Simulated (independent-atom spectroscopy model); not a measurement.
**Angle-resolved photoemission from 0.91 nm HfN on MgO**

Model calculation of the angle-resolved photoelectron peak ratio of a uniform film on a substrate, with effective attenuation lengths from TPP-2M inelastic mean free paths (nominal band gaps) corrected for elastic scattering by the single-scattering albedo, Dirac-Hartree-Slater cross sections, magic-angle geometry in the dipole approximation. Angles are from the surface normal. Film HfN (12.78 g/cm³) on MgO (3.58 g/cm³), photon energy 1253.6 eV, peaks Hf 4d5/2 (film) and O 1s (substrate).

Attenuation lengths: 1.29 nm for the film peak in the film, 0.979 nm for the substrate peak in the film and 1.59 nm in the substrate.

The ratio is R = R∞·[1 − exp(−d/(L_f cos θ))]/exp(−d/(L_s cos θ)), with L_f and L_s the first two lengths and R∞ = 1.579 the ratio of the bulk signals, which holds the third.

```
emission angle (°)  film/substrate ratio
                 0                  2.03
                10                  2.08
                20                  2.25
                30                  2.58
                40                  3.20
                45                  3.72
                50                  4.47
                55                  5.66
```
